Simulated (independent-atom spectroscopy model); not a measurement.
# Ion backscattering of ScTc₂

Material: ScTc₂, density 7.872 g/cm³ (from a DFT-relaxed cell). Calculated for a thin film: kinematic factor at the mean atomic weight, Rutherford cross section in the laboratory frame with L'Ecuyer screening, area = atoms × cross section. Energy loss, isotope splitting and nuclear resonances are left out, resolution is ideal, and atoms about as light as the ion give no peak.

Input settings:

```yaml
task: "rbs"
elements: ["Sc", "Tc"]
counts: [1, 2]
density: 7.872   # g/cm^3
ion: "He"
ion_energy: 2.0   # MeV
scattering_angle: 170   # deg
```

Conditions: 2 MeV ⁴He ions, scattering angle 170°.

| energy (keV) | assignment | relative intensity | kinematic factor | cross section (b/sr) |
| --- | --- | --- | --- | --- |
| 1403 | Sc | 11.8 | 0.7016 | 0.569 |
| 1700 | Tc | 100.0 | 0.8501 | 2.41 |

Q: How do the shares of the listed intensity compare with the atomic fractions?

A: Tc: 89.4 % of the intensity, 66.7 % of the atoms; Sc: 10.6 % of the intensity, 33.3 % of the atoms. The Rutherford cross section grows roughly as Z².
